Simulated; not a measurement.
Relaxed-ion elastic tensor of SiO2 in space group Fd-3m (No. 227; Si on 8a, O on 16c) in GPa (Voigt order), DFT-PBE with PAW potentials; density 1.92 g/cm³, 17.30 Å³ per atom.

```
 184   126   126   0.0   0.0   0.0
 126   184   126   0.0   0.0   0.0
 126   126   184   0.0   0.0   0.0
 0.0   0.0   0.0  80.4   0.0   0.0
 0.0   0.0   0.0   0.0  80.4   0.0
 0.0   0.0   0.0   0.0   0.0  80.4
```

Question: Is the crystal mechanically stable?

Answer: Yes: the smallest eigenvalue of C is 58.0 GPa.

Question: Work out the Voigt, Reuss and Hill averages.

Answer: K_V = 145, K_R = 145, K_H = 145; G_V = 59.8, G_R = 47.0, G_H = 53.4 GPa.

Question: Give Young's modulus, Poisson's ratio, Pugh's ratio and the universal anisotropy index.

Answer: E = 9KG/(3K + G) = 143 GPa; ν = 0.34; K/G = 2.71 (ductile by the Pugh limit of 1.75); A_U = 5G_V/G_R + K_V/K_R − 6 = 1.36.

Question: Estimate the sound speeds and the Debye temperature.

Answer: v_l = √((K + 4G/3)/ρ) = 10600 m/s, v_t = √(G/ρ) = 5270 m/s, mean 5920 m/s; Θ = (h/k)(3n/4πV)^(1/3) v_m = 681 K.

Question: Give the Zener ratio and Young's modulus along [100], [110] and [111].

Answer: A = 2C44/(C11 − C12) = 2.77; 1/E = S11 − 2(S11 − S12 − S44/2)Γ with Γ = 0, 1/4, 1/3 gives 81.5, 148, 204 GPa.

Question: Solve the Christoffel equation for the three sound speeds along [100], [110], [111].

Answer: Eigenvalues of C_ijkl n_j n_l equal ρv². In km/s, slowest first: [100] 6.47, 6.47, 9.78; [110] 3.88, 6.47, 11.06; [111] 4.90, 4.90, 11.46.

This is a known high-temperature phase of the composition, computed here at zero pressure and temperature. The cell was relaxed with PBE under the symmetry of its start. At this level the phase is dynamically unstable (imaginary phonons).

Potentials: the later of the program's two PAW sets.
